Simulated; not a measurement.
# ZnCl, settings compared

The command:

```bash
dft run input.yaml --threads 1 --pin off --max-ram 2560MiB --backend cpu --events-out ev --progress --plain --runs-dir out
```

Input:

```yaml
crystal:
  lattice:
    - [3.52453217, 0.02738274, -0.01760577]
    - [0.02738274, 3.53818442, -0.02155328]
    - [-0.01760577, -0.02155328, 3.53317756]
  atoms:
    - { symbol: Zn, position: [0.483876, 0.520158, 0.482296] }
    - { symbol: Cl, position: [0.014496, 0.01113, 0.99688] }
kpoints:
  mp_grid: { grid: [5, 5, 5], shift: [0.0, 0.5, 0.5] }
magnetization:
  spin_polarized: false
scf:
  occupations: { method: fermi_dirac, width: 0.0116 }
hamiltonian:
  pseudopotentials: { kind: paw }
  xc: r2scan
basis:
  ecutwfc: 500
output:
  forces: true
  stress: true
  eigenvalues: true
```

Origin of the cell: a known structure type with other elements, at an estimated volume, so it need not be a known compound.

Output of this run (shortened):

```
SCF iter   1: F=—  HF=-4409.420547 eV  Δρ=1.26e-2  dr2=4.28e-2  dr2_τ=5.09e-4
SCF iter   2: F=—  HF=-4409.412061 eV  Δρ=2.54e-3  dr2=1.65e-3  dr2_τ=2.32e-4  defer=15
SCF iter   3: F=—  HF=-4409.410253 eV  Δρ=1.70e-3  dr2=9.03e-4  dr2_τ=1.79e-5  defer=15
SCF iter   4: F=—  HF=-4409.410162 eV  Δρ=6.46e-4  dr2=2.38e-4  dr2_τ=3.06e-5  defer=15
SCF iter   5: F=—  HF=-4409.410102 eV  Δρ=1.33e-4  dr2=3.57e-6  dr2_τ=1.83e-7  defer=15
SCF iter   6: F=—  HF=-4409.410110 eV  Δρ=5.90e-5  dr2=9.30e-7  dr2_τ=2.17e-8  defer=15
SCF iter   7: F=-4409.410109 eV  HF=-4409.410109 eV  Δρ=1.40e-5  dr2=5.19e-8  dr2_τ=5.14e-10
SCF 1 converged in 7 iterations: F = -4409.410109 eV  dr2 = 5.19e-8
SCF converged after 7 iterations
Free energy (F): -4409.410109 eV
Harris-Foulkes:  -4409.410109 eV  (|F-HF|=4.93e-8)
Internal energy: -4409.408581 eV  (E = F + TS)
E sigma→0 (E₀):  -4409.409345 eV
Entropy (-TS):   -0.001529 eV (-0.764 meV/atom)
Fermi energy:    5.461710 eV
--- Per-component energies (eV) ---
  E_band       = -24.126358
  E_kinetic    = 287.804182
  E_local      = -2046.553442  (includes V_loc(G=0)·N_el)
  E_nonlocal   = 648.070536
  E_hartree    = 834.461459
  E_xc         = -224.698416
  E_vxc        = -183.100788  (∫ρ·V_xc dr)
  E_paw        = -2518.161714  (= ΣΔE_a)
  E_vpaw       = -408.788572  (= ΣTr[D̂ρ^β])
  E_aug_tail   = -0.000021  (compensation charges beyond the density's cutoff)
  E_vtau       = 9.506504  (kinetic-family band-sum trace: ∫τ·v_τ [+ j·A + Jᵃ·Aᵃ] dr)
  E_ewald      = -1390.012139
  E_core_change = -0.319026  (= ΣΔE_core)
  E_smearing   = -0.001529  (= −TS)
  Σ components = -4409.410109   (vs F -4409.410109, Δ=0.00e0)
--- Forces (eV/Å), atoms counted from 1 ---
  atom   1  Zn    -0.085887     0.027835    -0.042693
  atom   2  Cl     0.085969    -0.027873     0.042746
  max |Σ_I F_I| component: 8.26e-5 eV/Å
--- Stress (GPa, compression-positive) ---
       -4.313179       0.251033      -0.162543
        0.251033      -4.384639      -0.617194
       -0.162543      -0.617194      -4.222959
  P = ⅓ Tr σ = -4.3069 GPa (-43.069 kbar)
```

The same input was run again with these changes:

1. `basis.ecutwfc` 500 → "51.4 Ry"
2. `accuracy` default → medium; `kpoints.mp_grid.shift` [0.0, 0.5, 0.5] → [0.5, 0.5, 0.5]
3. `magnetization` { spin_polarized: false } → { spin_polarized: true } (starts: flip); `basis.ecutrho_ratio` default → 12; typed moments: none
4. `total_charge` default → 6; `scf.max_iter` default → 50

```tsv
run	end	SCF iterations	P (GPa)	max force component (eV/Å)	moment (μB)	ΔE(σ→0) (meV/atom)
base	converged	7	-4.31	0.086	–	0
1	converged	7	-4.31	0.086	–	-0.67
2	converged	6	-4.52	0.081	–	10.97
3	converged	13	-3.16	0.113	0.63	-14.99
4	converged	27	–	0.726	–	–
```

Energies are compared only where functional, datasets, charge and starting cell are the same.

Not properties of the system: run 4 (a charge that the system can't hold).

Caveats of the base run: no moments, though an odd count or open d shells may carry them; the k mesh is coarse if the cell is a metal.

Run 3: one start, so the magnetic state may not be the lowest; spin is on but no moment was typed.
Run 4: charged cell with a uniform background, whose pressure depends on convention.

The base run ran for 6.2 s of wall time on 1 CPU thread(s) of a shared host, from the program's own first density.
